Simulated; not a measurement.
Al$_{2}$O$_{3}$:
```yaml
crystal:
  lattice:
    - [2.91808, 0.00000, 0.00000]
    - [-1.45904, 2.52713, 0.00000]
    - [0.00000, 0.00000, 35.00000]
  atoms:
    - { symbol: O, position: [0.66667, 0.33333, 0.43951] }
    - { symbol: Al, position: [0.00000, 0.00000, 0.45698] }
    - { symbol: O, position: [0.00000, 0.00000, 0.50524] }
    - { symbol: Al, position: [0.33333, 0.66667, 0.54193] }
    - { symbol: O, position: [0.66667, 0.33333, 0.56049] }
```
Free-standing layer in the xy plane with vacuum along z and no interaction between images.

Relaxed with r²SCAN+D4.

**Question.** All from the unnamed program at the r²SCAN+D4 level (PAW), unless another level is named. Give the HSE06 gap on the r²SCAN+D4 cell.

**Answer.** 4.12 eV.

**Question.** And the conduction-band minimum?

**Answer.** at Γ.

**Question.** Give the ionisation potential (Kohn–Sham).

**Answer.** 9.06 from the upper, 4.92 eV from the lower vacuum level.

**Question.** Give the valence-band maximum.

**Answer.** at K.

Space group P3m1 (polar In2Se3 (zinc-blende-like)-type). The layer was typed in or built on a layer type; whether it exists free-standing was not checked. The cell was relaxed with r²SCAN+D4 under the symmetry of its start; its stability against distortions is not shown here.

Potentials: the later of the program's two PAW sets.
